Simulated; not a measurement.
**What DFT gives for RbNa2BO3**

```yaml
crystal:
  lattice:
    - [6.19847, 0.00000, 0.00000]
    - [0.00000, 5.74063, 0.00000]
    - [0.00000, 0.00000, 5.60823]
  atoms:
    - { symbol: O, position: [0.25000, 0.95890, 0.65510] }
    - { symbol: O, position: [0.25000, 0.54110, 0.65510] }
    - { symbol: O, position: [0.75000, 0.04110, 0.34490] }
    - { symbol: O, position: [0.75000, 0.45890, 0.34490] }
    - { symbol: Rb, position: [0.75000, 0.75000, 0.88700] }
    - { symbol: Rb, position: [0.25000, 0.25000, 0.11300] }
    - { symbol: O, position: [0.25000, 0.75000, 0.03400] }
    - { symbol: O, position: [0.75000, 0.25000, 0.96600] }
    - { symbol: Na, position: [0.48180, 0.75000, 0.36320] }
    - { symbol: Na, position: [0.01820, 0.75000, 0.36320] }
    - { symbol: Na, position: [0.98180, 0.25000, 0.63680] }
    - { symbol: Na, position: [0.51820, 0.25000, 0.63680] }
    - { symbol: B, position: [0.25000, 0.75000, 0.78700] }
    - { symbol: B, position: [0.75000, 0.25000, 0.21300] }
```

Single point with r2SCAN, no spin polarisation. Cutoff 500 eV, PAW datasets, 4×5×5 Γ-centred k mesh, gaussian filling (width 0.2627 eV).

(1) What is the character of the valence top and the conduction bottom?

(2) What does the stress say?

(3) Is there a gap, and of what kind?

(4) Which atom feels the largest force, and which way?

Origin: a database entry at a rescaled volume. Caveats: wide smearing.

Answers

(1) Within 0.7 eV of the edges, the states project mainly on O p (97 %) below the gap and on Rb s (37 %), Na s (33 %) and O s (20 %) above it.

(2) The pressure is -2.8 GPa (compression positive), so with the atoms held at these fractions the cell would first shrink. The principal stresses -3.2, -3.1, -2.1 GPa differ, so its shape would change too.

(3) The gap is 3.58 eV, indirect (the least direct gap found is 3.81 eV).

(4) The largest is on O1 (and as large on other atoms): 0.32 eV/Å, components (0.00, -0.25, 0.21). It makes 8° with the line to a nearest neighbour, B13 at 1.41 Å, pointing towards it.

Time and hardware: the run behind this (14 atoms in its input) took 79 s on one thread (processor not recorded). The program was a development build.
